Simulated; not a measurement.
MgSe:
Space group F-43m (No. 216); a = b = c = 5.871 Å, α = β = γ = 90.00°

```json
[
 {"atom": "Mg", "site": "4a", "symmetry": "-43m", "x": "0.0000", "y": "0.0000", "z": "0.0000"},
 {"atom": "Se", "site": "4c", "symmetry": "-43m", "x": "0.2500", "y": "0.2500", "z": "0.2500"}
]
```
(The calculation used a cell of 2 atoms; values per cell refer to that cell.)

Relaxed with LDA.

Question: Decompose the optical modes at the zone centre into irreducible representations, and say which are infrared and Raman allowed.

Answer: Point group -43m: Γ_opt = T2. Infrared: T2. Raman: T2.

Question: Assign frequencies (DFPT, plane-wave PAW LDA; without the LO–TO term).

Answer: T2 279 cm⁻¹.

The workflow started from a Materials Project entry (that database holds measured and hypothetical structures alike); the Crystallography Open Database copy checked does not list it. COD files the formula under space group No. 225. Whether it is the stable phase at ambient conditions was not checked. The cell was relaxed with LDA under the symmetry of its start; its stability against distortions is not shown here.

Potentials: the later of the program's two PAW sets.
